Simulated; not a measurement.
Starting cell, C (space group R-3m):

```
C
1.0
    1.22764     0.70878     3.34924
   -1.22764     0.70878     3.34924
    0.00000    -1.41755     3.34924
C
2
Direct
  0.33335   0.33335   0.33335
  0.66665   0.66665   0.66665
```

Two-dimensional scan of atom 1 (C, nearest neighbour C at 1.418 Å; its periodic images, 2.5 Å or more away, move with it): u runs along (0.707, 0.707, 0.000), v along (0.000, 0.000, 1.000) (Cartesian). Cell and other atoms are fixed.

The numbers are results of r2SCAN+rVV10 (plane waves to 500 eV, PAW, scalar-relativistic), not measurements. k mesh 13×13×13 (Γ-centred), Fermi-Dirac smearing 0.05 eV. The energy includes the smearing's −TS. Points where atoms come too close for the PAW data are left out (x in tables, blank in figures). As this form, rhombohedral graphite, is a semimetal without a true gap, energies and forces of such displacements shift with the k mesh and the smearing. C was relaxed with its symmetry unable to fall. The relaxation of C began in C2/m and ended in this group. This is one of several known forms of C; the measured ambient cells at hand have space group No. 194 or 225 or 227. The last digit holds for this mesh only.

Changes of ΔE (meV/cell) from the point u = 0.000 Å, v = 0.000 Å when one coordinate moves alone (two changes are said to add if the coupling is within 5 % of the smaller one, nearly so within 20 %):

```json
[
 {"point": "u = 0.000 Å, v = -0.470 Å", "change": "1933.3"},
 {"point": "u = 0.000 Å, v = -0.313 Å", "change": "853.7"},
 {"point": "u = 0.000 Å, v = -0.157 Å", "change": "211.9"},
 {"point": "u = -0.157 Å, v = 0.000 Å", "change": "751.3"},
 {"point": "u = 0.157 Å, v = 0.000 Å", "change": "628.6"},
 {"point": "u = 0.313 Å, v = 0.000 Å", "change": "2091.4"},
 {"point": "u = 0.000 Å, v = 0.157 Å", "change": "210.8"},
 {"point": "u = 0.000 Å, v = 0.313 Å", "change": "841.8"},
 {"point": "u = 0.000 Å, v = 0.470 Å", "change": "1885.3"}
]
```

### Question
Do the two effects add at u = -0.157 Å, v = -0.313 Å? Give the computed change.

### Answer
The sum of the single changes is 751.3 + (853.7) = 1605.0; the calculation gives 1459.0, so the coupling contributes -146.0 (under 20 % of the smaller single change, nearly additive).

### Question
What is the change at u = 0.313 Å, v = -0.470 Å, where both move, and how far is it from the sum?

### Answer
The sum of the single changes is 2091.4 + (1933.3) = 4024.7; the calculation gives 3042.0, so the coupling contributes -982.7 (over 20 % of the smaller single change, not additive).

### Question
Do the two effects add at u = 0.313 Å, v = -0.157 Å? Give the computed change.

### Answer
The sum of the single changes is 2091.4 + (211.9) = 2303.3; the calculation gives 2182.5, so the coupling contributes -120.8 (over 20 % of the smaller single change, not additive).

(For displaced atoms, the force is minus the slope of the energy, and its curvature is a force constant, which sets phonon frequencies.)
